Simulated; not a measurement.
Phonons of hypothetical SnSe (zinc blende) at Γ, L = (0.5, 0.0, 0.0), X = (0.5, 0.5, 0.0).

hypothetical SnSe (zinc blende)

```xyz
2
Lattice="0.0000 3.3893 3.3893 3.3893 0.0000 3.3893 3.3893 3.3893 0.0000" Properties=species:S:1:pos:R:3 pbc="T T T"
Se     5.0839     5.0839     5.0839
Sn     0.0000     0.0000     0.0000
```

Calculation: PBE (plane waves to 420 eV, PAW, scalar-relativistic). DFPT wavenumbers on a 12×12×12 k mesh, in cm⁻¹; i marks imaginary ones, q is in fractions of the reciprocal vectors of the cell shown, and the three acoustic modes at Γ are left out. The non-analytic (LO-TO) term is not included, so polar modes at Γ have their transverse values. The program warned that its band solver left a few bands short of their tolerance. SnSe was placed on the zincblende prototype; in this space group it isn't among the measured cells at hand, so it is a hypothetical phase, unless it forms under other conditions; the measured ambient cells at hand have space group No. 62. SnSe was relaxed with its symmetry unable to fall.

| q | wavenumbers (cm⁻¹) |
|---|---|
| Γ | 112 (×3) |
| L = (0.5, 0.0, 0.0) | 8i (×2), 83, 105 (×2), 126 |
| X = (0.5, 0.5, 0.0) | 53i (×2), 72 (×2), 104, 119 |

The structure is unstable at this level: the lowest mode is 53i cm⁻¹ at X = (0.5, 0.5, 0.0).

Highest mode in the table: 126 cm⁻¹ at L = (0.5, 0.0, 0.0). The longitudinal optical mode at Γ, which the LO-TO term would raise above 112 cm⁻¹, could lie higher.
